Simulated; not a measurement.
## How far is this Ge5Pd from the hull?

Theory: DFT PBE, scalar-relativistic, plane waves, PAW. Settings: cutoff 420 eV, Γ-centred meshes spaced at most about 0.3 Å⁻¹, and about 0.25 Å⁻¹ or finer for metals (2π included), Gaussian smearing. No spin polarisation.

Formation energies are uncorrected and refer to the elements' standard structures at the same level.

All energies are static (0 K, no zero-point motion).

The competitors are the elements and 5 reference phases of this chemical system (from databases or known types: Ge8Pd21, GePd, GePd2, GePd3, GePd5), relaxed at the same level; other known phases may be missing.

The candidate was reached from: GdRh5 type (P6/mmm).

```xyz
6
Lattice="5.1520 0.0000 0.0000 -2.5760 4.4618 0.0000 0.0000 0.0000 5.2744" Properties=species:S:1:pos:R:3 pbc="T T T"
Ge   -1.2880    2.2309    2.6372
Ge    1.2880    2.2309    2.6372
Ge    0.0000    2.9745    0.0000
Ge    2.5760    0.0000    2.6372
Ge    2.5760    1.4873    0.0000
Pd    0.0000    0.0000    0.0000
```

Question: Into what would it decompose?

Answer: Its formation energy is 0.401 eV/atom. The lowest competing mixture at this composition is this:

```csv
phase,space group,source,share of atoms,ΔE_f (eV/atom)
Ge,-,element,0.6667,-0.0032
GePd,Pnma (No. 62),Materials Project,0.3333,-0.456
```

The lowest database cell of Ge (-0.0032) lies slightly below the reference, hence the non-zero entry.

The mixture lies at -0.154 eV/atom, and the candidate lies 0.56 eV/atom above it. The candidate matches no cell in the subsets of the Crystallography Open Database and the Materials Project at hand. The margin is far too high for a likely synthesis. It holds Ge–Ge nets (shortest 2.58 Å).
